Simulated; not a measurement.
Co2N:
```cif
data_Co4N2
_chemical_formula_sum 'Co4 N2'
_space_group_name_H-M_alt 'Pnnm'
_space_group_IT_number 58
_space_group_name_Hall '-P 2 2n'
_cell_length_a 4.28661
_cell_length_b 4.53901
_cell_length_c 2.82573
_cell_angle_alpha 90.000
_cell_angle_beta 90.000
_cell_angle_gamma 90.000
loop_
_atom_site_label
_atom_site_type_symbol
_atom_site_symmetry_multiplicity
_atom_site_Wyckoff_symbol
_atom_site_fract_x
_atom_site_fract_y
_atom_site_fract_z
_atom_site_occupancy
Co1 Co 4 g 0.27197 0.32288 0.00000 1
N1 N 2 a 0.00000 0.00000 0.00000 1
```

Relaxed with PBE.

Which orbitals make up the states near the Fermi level in DFT-PBE with PAW potentials?

Within 0.5 eV of the Fermi level: Co 3d 91 %, N 2p 5 %. Projections are on Löwdin-orthogonalised atomic valence shells; empty p or d shells of many metals are not among them.

Tabulate the density of states.

States/eV per cell of 6 atoms, in 0.25 eV bins, energy from the Fermi level.

```csv
E (eV),total,Co 3d,N 2p,Co 4s
-7.85,4.04,0.97,2.36,0.58
-7.60,1.21,0.34,0.70,0.14
-7.35,2.87,0.82,1.71,0.26
-7.10,3.77,1.11,2.32,0.26
-6.85,5.35,1.69,3.34,0.23
-6.60,8.57,2.76,5.54,0.12
-6.35,7.15,2.11,4.84,0.04
-6.10,2.58,0.68,1.82,0.01
-5.85,0.63,0.20,0.42,0.00
-5.60,0.33,0.11,0.22,0.00
-5.35,0.17,0.05,0.11,0.00
-5.10,0.04,0.01,0.03,0.00
-4.85,0.06,0.04,0.00,0.02
-4.60,0.21,0.14,0.01,0.06
-4.35,0.39,0.26,0.01,0.09
-4.10,0.62,0.44,0.02,0.14
-3.85,1.11,0.84,0.03,0.20
-3.60,3.84,3.31,0.05,0.30
-3.35,9.77,8.63,0.13,0.52
-3.10,5.85,5.20,0.07,0.34
-2.85,6.36,5.51,0.11,0.46
-2.60,7.17,6.32,0.14,0.39
-2.35,5.85,5.34,0.10,0.20
-2.10,5.37,5.06,0.07,0.10
-1.85,7.29,6.97,0.10,0.09
-1.60,7.29,7.02,0.14,0.04
-1.35,8.18,7.90,0.15,0.05
-1.10,12.05,11.65,0.24,0.06
-0.85,12.71,12.31,0.22,0.07
-0.60,12.87,12.47,0.19,0.09
-0.35,8.01,7.73,0.14,0.06
-0.10,5.70,5.20,0.24,0.07
0.15,4.58,3.88,0.39,0.09
0.40,2.78,2.18,0.42,0.08
0.65,3.09,2.29,0.59,0.07
0.90,6.00,4.29,1.32,0.15
1.15,8.56,5.85,2.13,0.25
1.40,6.88,4.47,2.07,0.15
1.65,4.12,2.56,1.33,0.09
1.90,1.43,0.81,0.47,0.03
2.15,1.11,0.59,0.38,0.03
2.40,0.82,0.38,0.23,0.06
2.65,0.47,0.19,0.11,0.05
2.90,0.32,0.10,0.06,0.04
3.15,0.80,0.27,0.21,0.11
3.40,0.91,0.25,0.18,0.19
3.65,1.26,0.32,0.24,0.31
3.90,1.68,0.39,0.33,0.46
4.15,1.92,0.42,0.35,0.58
4.40,2.29,0.45,0.34,0.75
4.65,2.06,0.37,0.28,0.68
```

The workflow started from an entry of the Crystallography Open Database (COD). Whether it is the stable phase at ambient conditions was not checked. Symmetry was held in the PBE relaxation; its stability against distortions is not shown here. The workflow began spin-polarised and lost its moments.

Potentials: the later of the program's two PAW sets.
